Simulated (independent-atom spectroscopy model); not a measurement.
X-ray reflectivity of CoSi₂ / InP

Model calculation of the specular X-ray reflectivity by Parratt recursion with Névot-Croce roughness and Henke factors; no beam divergence or background; θ is the grazing angle of incidence, not 2θ. Photon energy 8047.8 eV; layers from the top.

```csv
layer,density (g/cm³),thickness (nm),roughness of its top (nm)
CoSi₂,4.73,54.1,0.52
InP,4.81,substrate,0.87
```

(θ (°), log₁₀ R): (0.070, -0.02), (0.090, -0.02), (0.110, -0.03), (0.130, -0.03), (0.150, -0.04), (0.170, -0.05), (0.190, -0.06), (0.210, -0.07), (0.230, -0.08), (0.250, -0.10), (0.270, -0.13), (0.290, -0.21), (0.310, -0.45), (0.330, -0.74), (0.350, -0.98), (0.370, -1.15), (0.390, -1.32), (0.410, -1.43), (0.430, -1.57), (0.450, -1.69), (0.470, -1.77), (0.490, -1.88), (0.510, -1.99), (0.530, -2.06), (0.550, -2.14), (0.570, -2.24), (0.590, -2.30), (0.610, -2.36), (0.630, -2.45), (0.650, -2.52), (0.670, -2.57), (0.690, -2.63), (0.710, -2.71), (0.730, -2.77), (0.750, -2.81), (0.770, -2.87), (0.790, -2.95), (0.810, -2.99), (0.830, -3.03), (0.850, -3.10), (0.870, -3.16), (0.890, -3.19), (0.910, -3.23), (0.930, -3.30), (0.950, -3.35), (0.970, -3.39), (0.990, -3.43), (1.010, -3.49), (1.030, -3.54), (1.050, -3.57)

The reflectivity stays below one half from 0.31° on. Away from its ends the grid shows no minima deeper than 0.02 in log₁₀ R, and log₁₀ R is -3.6 at 1.05°.
